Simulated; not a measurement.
Clean, relaxed (111) surface of Rh, space group Fm-3m (No. 225) (top face towards +c; atoms held fixed, by place in the list: 1, 2, 3, 4, 5, 6, 7, 8):

```
CELL_PARAMETERS angstrom
5.41634 0.00000 0.00000
-2.70817 4.69069 0.00000
0.00000 0.00000 23.63363
ATOMIC_POSITIONS crystal
Rh 0.33333 0.16667 0.35966
Rh 0.33333 0.66667 0.35966
Rh 0.83333 0.16667 0.35966
Rh 0.83333 0.66667 0.35966
Rh 0.66667 0.33333 0.45322
Rh 0.66667 0.83333 0.45322
Rh 0.16667 0.33333 0.45322
Rh 0.16667 0.83333 0.45322
Rh 0.00000 0.50000 0.54482
Rh 0.00000 0.00000 0.54482
Rh 0.50000 0.50000 0.54482
Rh 0.50000 0.00000 0.54482
Rh 0.33333 0.66667 0.63693
Rh 0.33333 0.16667 0.63693
Rh 0.83333 0.66667 0.63693
Rh 0.83333 0.16667 0.63693
```

All numbers below come from DFT PBE, scalar-relativistic, plane waves, PAW. Plane waves to 420 eV, a k mesh through Γ of 6×6×1 on the computed 16-atom cell and Gaussian smearing (0.10 eV); no spin polarisation. The cell repeats along c with a dipole correction in the vacuum.

GaCH3 is adsorbed on the top face, one adsorbate per 25.4 Å², and relaxed from 2 starting sites (fractions of a and b). The adsorption energy is E(slab + adsorbate) − E(slab) − E(free adsorbate, spin-polarised where open-shell). Heights count from the highest slab atom after relaxation. Δφ is the top face's. Δp counts per cell along +c. Bonded neighbours lie within 1.25 times the sum of covalent radii (1.35 for H) and, on that scale, within 12 % of the closest. With the adsorbate the cell is lengthened along c to keep the vacuum.

| start | ends at | E_ads (eV) | height (Å) | shortest contact | Δφ (eV) | Δp (e·Å) | whole? |
| --- | --- | --- | --- | --- | --- | --- | --- |
| top (Rh) at (0.33, 0.67) | (0.33, 0.67), 1 bonded neighbour (Rh) | -2.53 | 2.16 | Ga–Rh 2.27 Å | -1.70 | +0.243 | yes |
| hollow (Rh-Rh-Rh) at (0.17, 0.33) | (0.17, 0.33), 3 bonded neighbours (Rh) | -3.10 | 1.93 | Ga–Rh 2.51 Å | -1.07 | +0.152 | yes |

Among the sites tried, the lowest end comes from the hollow (Rh-Rh-Rh) at (0.17, 0.33) start; other sites may lie lower.

Each end is the local minimum or symmetric point that its start leads to. The slab is only 6.6 Å thick, so the energies aren't converged with thickness.

Wall times, where recorded: PBE cell relaxation, 2.7 s on 4 threads; PBE relaxation (4 runs, 5 to 21 atoms), 92 s to 3.8 min each on 1 to 4 threads. They ran on Arm Neoverse V2 or Intel Xeon Platinum 8488C (Sapphire Rapids), where recorded. Launch command of the longest: `dft run input.yaml --threads 4 --pin off --max-ram 10240MiB --backend cpu --events-out ev --progress --plain --runs-dir out`. This isn't a like-for-like benchmark. Some hosts were shared, so the times are rough. The program was a development build.
